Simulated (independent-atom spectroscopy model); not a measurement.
Ion backscattering of YbWBrO₄

Material: YbWBrO₄, density 6.191 g/cm³ (from a DFT-relaxed cell). Simulated ion backscattering from a thin film (Rutherford cross sections with L'Ecuyer screening, mean atomic weights, no energy loss or resonances); ideal resolution, and atoms about as light as the ion give no peak.

Input settings:

```yaml
task: "rbs"
elements: ["Yb", "W", "Br", "O"]
counts: [1, 1, 1, 4]
density: 6.191   # g/cm^3
ion: "He"
ion_energy: 2.0   # MeV
scattering_angle: 170   # deg
```

Conditions: 2 MeV ⁴He ions, scattering angle 170°.

| energy (keV) | assignment | relative intensity | kinematic factor | cross section (b/sr) |
| --- | --- | --- | --- | --- |
| 725 | O | 4.2 | 0.3625 | 0.0741 |
| 1639 | Br | 22.5 | 0.8195 | 1.59 |
| 1825 | Yb | 89.6 | 0.9123 | 6.35 |
| 1834 | W | 100.0 | 0.9172 | 7.09 |

Q: How do the shares of the listed intensity compare with the atomic fractions?

A: W: 46.2 % of the intensity, 14.3 % of the atoms; Yb: 41.4 % of the intensity, 14.3 % of the atoms; Br: 10.4 % of the intensity, 14.3 % of the atoms; O: 1.9 % of the intensity, 57.1 % of the atoms. The Rutherford cross section grows roughly as Z².
